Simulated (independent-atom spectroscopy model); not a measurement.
# Electron backscattering and penetration of TiFeH

Material: TiFeH, density 6.14 g/cm³ (from a DFT-relaxed cell). Monte Carlo simulation with 6000 electron tracks, free-atom Dirac elastic cross sections and the Joy-Luo stopping power; no straggling, secondaries or channelling.

Input settings:

```yaml
task: "sem"
elements: ["Ti", "Fe", "H"]
counts: [1, 1, 1]
density: 6.14   # g/cm^3
beam_energy: [2, 3, 10]   # keV
tilt: 60   # deg
```

Beam tilt 60° from the normal.

```
beam (keV)  backscatter coefficient  mean exit energy / beam energy  depth holding 99 % of tracks (nm)  median deposition depth (nm)  radius holding 90 % of exits (nm)
         2                     0.45                            0.72                                 32                           7.5                                 21
         3                     0.47                            0.73                                 60                            14                                 40
        10                     0.47                            0.76                                400                           110                                270
```

Run: 0.50 s of CPU time on 1 thread of Intel(R) Xeon(R) Processor @ 2.60GHz (shared host), peak memory 0.87 GiB.
